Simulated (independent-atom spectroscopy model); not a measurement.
# X-ray reflectivity of TiO₂ / Si

Calculated: specular X-ray reflectivity by Parratt recursion with Névot-Croce roughness and Henke factors; no beam divergence or background; θ is the grazing angle of incidence, not 2θ. Photon energy 10000 eV; layers from the top.

```
layer  density (g/cm³)  thickness (nm)  roughness of its top (nm)
 TiO₂             3.69            52.1                       0.24
   Si             2.33       substrate                       0.53
```

```tsv
θ (°)	log₁₀ R
0.07	-0.01
0.09	-0.01
0.11	-0.02
0.13	-0.02
0.15	-0.03
0.17	-0.04
0.19	-0.05
0.21	-0.09
0.23	-0.68
0.25	-0.85
0.27	-1.07
0.29	-1.34
0.31	-1.57
0.33	-1.49
0.35	-2.11
0.37	-1.78
0.39	-1.97
0.41	-2.41
0.43	-2.06
0.45	-2.31
0.47	-2.66
0.49	-2.32
0.51	-2.55
0.53	-2.92
0.55	-2.57
0.57	-2.72
0.59	-3.16
0.61	-2.81
0.63	-2.86
0.65	-3.33
0.67	-3.06
0.69	-2.99
0.71	-3.42
0.73	-3.32
0.75	-3.14
0.77	-3.46
0.79	-3.59
0.81	-3.30
0.83	-3.48
0.85	-3.81
```

The reflectivity stays below one half from 0.23° on. Away from its ends the grid shows 9 minima deeper than 0.02 in log₁₀ R, and log₁₀ R is -3.8 at 0.85°. Above the critical angle this step would barely resolve the fastest fringes.
